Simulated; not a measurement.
The slice is one period of a {100} plane through atoms; its size isn't given.

All values below come from PBE (plane waves to 420 eV, PAW, scalar-relativistic). Near the nuclei the fields are pseudised (PAW); where an atom keeps semicore shells as valence, they peak there.

```
|@@@%#*+=-:.           .:-=+*#%@@|
|@@%%#*+=-:.           .:-=+*#%%@|
|%%%#*+=-:..           ..:-=+*#%%|
|###*+==-:..           ..:-==+*##|
|***+==-:..             ..:-==+**|
|+++==-::..  .........  ..::-==++|
|===--::.......:::::.......::--==|
|---::.......::-----::.......::--|
|:::.......::--=====--::.......::|
|.....  ..::-==+++++==-::..  ....|
|       ..:-==+*****+==-:..      |
|      ..:-==+*#####*+==-:..     |
|      ..:-=+*#%%%%%#*+=-:..     |
|      .:-=+*#%%@@@%%#*+=-:.     |
|      .:-=+*#%@@@@@%#*+=-:.     |
|      .:-=+*#%@@@@@%#*+=-:.     |
|      .:-=+*#%@@@@@%#*+=-:.     |
|      .:-=+*#%%@@@%%#*+=-:.     |
|      ..:-=+*#%%%%%#*+=-:..     |
|      ..:-==+*#####*+==-:..     |
|       ..:-==+*****+==-:..      |
|.....  ..::-==+++++==-::..  ....|
|:::.......::--=====--::.......::|
|---::.......::-----::.......::--|
|===--::.......:::::.......::--==|
|+++==-::..  .........  ..::-==++|
|***+==-:..             ..:-==+**|
|###*+==-:..           ..:-==+*##|
|%%%#*+=-:..           ..:-=+*#%%|
|@@%%#*+=-:.           .:-=+*#%%@|
|@@@%#*+=-:.           .:-=+*#%@@|
|@@@%#*+=-:.           .:-=+*#%@@|
```
Scale: ten equal steps from -1.36 (start of ' ') to 1.15 (end of '@'), in the order ' .:-=+*#%@'. Values: log₁₀ of the valence density in e/Å³. The map has 32 points along u (one character each, u = 0 at the left) and 32 along v (v = 0 in the bottom row). The scale is logarithmic, as a density can span decades between atoms and voids.

```
|xxxx@@@%*-.           .-*%@@@xxx|
|xxxx@@@#+-.           .-+#@@@xxx|
|xxx@@@%#=:             :=#%@@@xx|
|x@@@@@#+-.             .-+#@@@@@|
|@@@@@%*=.               .=*%@@@@|
|@@@%#*=:      .....      :=*#%@@|
|%%##+=:     .:-----:.     :=+##%|
|**+=-.     .-=+***+=-.     .-=+*|
|---:.     :=+##%%%##+=:     .:--|
|...      :=*#%@@@@@%#*=:      ..|
|        .=*%@@@@@@@@@%*=.       |
|       .-+#@@@@@x@@@@@#+-.      |
|       :=#%@@@xxxxx@@@%#=:      |
|      .-+#@@@xxxxxxx@@@#+-.     |
|      .-*%@@@xxxxxxx@@@%*-.     |
|      .-*%@@xxxxxxxxx@@%*-.     |
|      .-*%@@@xxxxxxx@@@%*-.     |
|      .-+#@@@xxxxxxx@@@#+-.     |
|       :=#%@@@xxxxx@@@%#=:      |
|       .-+#@@@@@x@@@@@#+-.      |
|        .=*%@@@@@@@@@%*=.       |
|...      :=*#%@@@@@%#*=:      ..|
|---:.     :=+##%%%##+=:     .:--|
|**+=-.     .-=+***+=-.     .-=+*|
|%%##+=:     .:-----:.     :=+##%|
|@@@%#*=:      .....      :=*#%@@|
|@@@@@%*=.               .=*%@@@@|
|x@@@@@#+-.             .-+#@@@@@|
|xxx@@@%#=:             :=#%@@@xx|
|xxxx@@@#+-.           .-+#@@@xxx|
|xxxx@@@%*-.           .-*%@@@xxx|
|xxxxx@@%*-.           .-*%@@xxxx|
```
Scale: ten equal steps from 0.01 (start of ' ') to 0.81 (end of '@'), in the order ' .:-=+*#%@'. Values: electron localisation function (ELF). The map has 32 points along u (one character each, u = 0 at the left) and 32 along v (v = 0 in the bottom row). Points within 0.5 Å of a nucleus are blanked (x), as the pseudised field means little there.

Question: Which relaxed crystal do these maps come from?
(A) Ga₂Pt (fluorite type, space group Fm-3m)
(B) CaF₂ (fluorite)
(C) Mg₂Sn (antifluorite type, space group Fm-3m)

Answer: B, CaF₂ (fluorite). Atoms on the slice: F at (0.00, 0.00); F at (0.50, 0.50)

All were relaxed with their symmetry unable to fall. At this level the bands of Mg2Sn touch or barely overlap; measurements give the solid a gap. Ga2Pt is run without spin polarisation. Spin-orbit coupling is left out. This is a high-temperature form of Ga2Pt.
